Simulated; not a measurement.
Phonons of a relaxed structure of Cr by density-functional perturbation theory (low response-accuracy setting, no LO–TO term) at Γ and zone-boundary points with q components 0 or ½ of the primitive reciprocal vectors. Calculation: PBEsol (plane waves to 420 eV, PAW, scalar-relativistic). Γ-centred k-mesh 24×24×24, Fermi–Dirac smearing 0.05 eV. The values are rounded to 5 cm⁻¹; in metals and narrow-gap cells they move by 10 % and more with mesh and smearing.

```xyz
1
Lattice="-1.4072 1.4072 1.4072 1.4072 -1.4072 1.4072 1.4072 1.4072 -1.4072" Properties=species:S:1:pos:R:3 pbc="T T T"
Cr     0.0000     0.0000     0.0000
```

Space group Im-3m (No. 229), bcc (W type).

Are there soft modes? Where, and how strong?

No instability shows at these points (nothing beyond 15i cm⁻¹, the threshold used here). Other wavevectors were not sampled, so this does not prove stability.

Give the phonon wavenumbers.


| q | wavenumbers (cm⁻¹; i marks imaginary) |
|---|---|
| Γ | 0 (×3) |
| N (½, 0, 0) | 195, 280, 355 |
| H (½, ½, ½) | 250 (×3) |

No spin polarisation in the result. A magnetic state may lie lower.
